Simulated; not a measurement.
MgSe (rock salt, Fm-3m) at seven volumes, DFT-PBE with PAW potentials, scaled uniformly. One row is withheld.

| V (Å³/atom) | P (GPa) |
|---|---|
| 19.012 | 6.94 |
| 19.639 | 4.26 |
| 20.265 | 1.96 |
| 20.892 | 0.00 |
| 21.519 | -1.69 |
| 22.146 | -3.14 |
| 22.773 | ? |

Problem. Fit the shown pressures and predict the withheld one.

Solution. P = (3/2)B₀(x^(7/2) − x^(5/2))[1 + (3/4)(B′ − 4)(x − 1)] with x = (V₀/V)^(2/3). Least squares on the six rows gives V₀ = 20.891 Å³/atom, B₀ = 60.7 GPa, B′ = 4.11. At V = 22.773, x = 0.9441 and P = -4.39 GPa. The run itself gave -4.38 GPa.

The cell was relaxed with PBE under the symmetry of its start.

Potentials: the later of the program's two PAW sets.
